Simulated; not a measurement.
ThSb in the zincblende structure

Computed with an electronic-structure code (plane waves, PAW, 420 eV cutoff): PBEsol, scalar-relativistic, no spin polarisation, 8×8×8 k-mesh, Gaussian smearing of 0.05 eV. The datasets are the program's generated set soft_2.

```cif
data_structure
_symmetry_space_group_name_H-M 'P 1'
_symmetry_Int_Tables_number 1
_cell_length_a 4.9459
_cell_length_b 4.9459
_cell_length_c 4.9459
_cell_angle_alpha 60.000
_cell_angle_beta 60.000
_cell_angle_gamma 60.000
_cell_volume 85.55
loop_
_atom_site_label
_atom_site_type_symbol
_atom_site_fract_x
_atom_site_fract_y
_atom_site_fract_z
_atom_site_occupancy
Th1 Th 0.00000 0.00000 0.00000 1
Sb1 Sb 0.25000 0.25000 0.25000 1
```

The start was a prototype's sites filled with these elements. The Crystallography Open Database lists the compound in space group Fm-3m (rock salt), so this is a trial structure.

The cell above was scaled in volume, its shape and atoms being fixed by the lattice's symmetry. Energies are counted from the cell above.

```
V (Å³/atom)  ΔE (meV/atom)  P from the stress (GPa)
     41.064          11.65                     2.27
     41.919           2.80                     1.07
     42.775           0.00                     0.00
     43.630           2.64                    -0.97
     44.486          10.19                    -1.84
```

Task: Do the energies and the pressures agree? Compare −ΔE/ΔV between neighbouring points (1 meV/Å³ = 0.1602 GPa) with the mean of their pressures.

Result: 
| interval (Å³/atom) | −ΔE/ΔV (GPa) | mean P (GPa) |
| --- | --- | --- |
| 41.06 to 41.92 | 1.7 | 1.7 |
| 41.92 to 42.77 | 0.5 | 0.5 |
| 42.77 to 43.63 | -0.5 | -0.5 |
| 43.63 to 44.49 | -1.4 | -1.4 |
They differ by 0.01 GPa at most.

Task: What do the two routes give for V0, B0 and B0′?

Result: A third-order Birch–Murnaghan fit of the energies: V0 = 42.77 Å³/atom, B0 = 51 GPa, B0′ = 4.2. A polynomial of P in ln V, with B = −dP/d ln V at P = 0: V0 = 42.77 Å³/atom, B0 = 51 GPa, B0′ = 4.2.

B0·V0 = 50.9 GPa × 42.77 Å³ = 13.60 eV/atom sets the scale: near the minimum ΔE ≈ ½ B0 V0 x², with x = V/V0 − 1, and a pressure of 0.5 GPa squeezes the volume by about 1 %. At the ends of the curve: x = −4.0 % predicts 10.9 meV/atom and the run gives 11.6; x = +4.0 % predicts 10.9 meV/atom and the run gives 10.2. The lopsidedness is anharmonic: atoms resist being pushed together more than being pulled apart.

Scalar-relativistic only: spin–orbit splittings of the heavy atoms' levels are missing. The cell is a metal with an odd number of electrons, and spin polarisation wasn't tried.

Time and hardware: 5 of the runs behind this (PBEsol single point; inputs of 2 atoms) needed 2.6 to 14 s of wall time each (median 3.6 s), on 4 threads of Arm Neoverse N1. Launch command: `dft run input.yaml --threads 4 --pin off --max-ram 4096MiB --backend cpu --events-out ev --progress --plain --runs-dir out`. The hosts were shared with other jobs. The program was a development build.
